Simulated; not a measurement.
Sb₂Te₃:
```
CELL_PARAMETERS angstrom
      2.15308     1.24308    10.61291
     -2.15308     1.24308    10.61291
      0.00000    -2.48617    10.61291
ATOMIC_POSITIONS crystal
  Sb 0.39576 0.39576 0.39576
  Sb 0.60424 0.60424 0.60424
  Te 0.00000 0.00000 0.00000
  Te 0.21775 0.21775 0.21775
  Te 0.78225 0.78225 0.78225
```

Relaxed with r²SCAN. Special points in fractions of this cell's reciprocal vectors: Γ (0.000, 0.000, 0.000); T (0.500, 0.500, 0.500); H2 (0.824, 0.176, 0.500); H0 (0.500, -0.176, 0.176); L (0.500, 0.000, 0.000); S0 (0.338, -0.338, 0.000); S2 (0.662, 0.000, 0.338); F (0.500, 0.000, 0.500).

Task: List the band energies nearest the valence-band maximum at these points for plane-wave PAW r²SCAN with spin–orbit coupling.

Result: In eV from the valence-band maximum; about four levels below and three above (degenerate sets whole), none deeper than 8.9 eV; points with the same levels are listed once.

```csv
k,below,above
Γ,-0.95 -0.95 0.00 0.00,0.10 0.10 0.66 0.66
T,-0.91 -0.91 -0.53 -0.53,0.26 0.26 0.94 0.94
H2,-1.13 -1.13 -0.86 -0.86,1.19 1.19 1.63 1.63
L,-1.37 -1.37 -0.67 -0.67,0.60 0.60 1.28 1.28
S0,-1.18 -1.18 -0.85 -0.85,1.16 1.16 1.88 1.88
F,-1.48 -1.48 -1.12 -1.12,0.97 0.97 1.21 1.21
```

Space group R-3m. The cell was relaxed with r²SCAN under the symmetry of its start.

Potentials: the later of the program's two PAW sets.
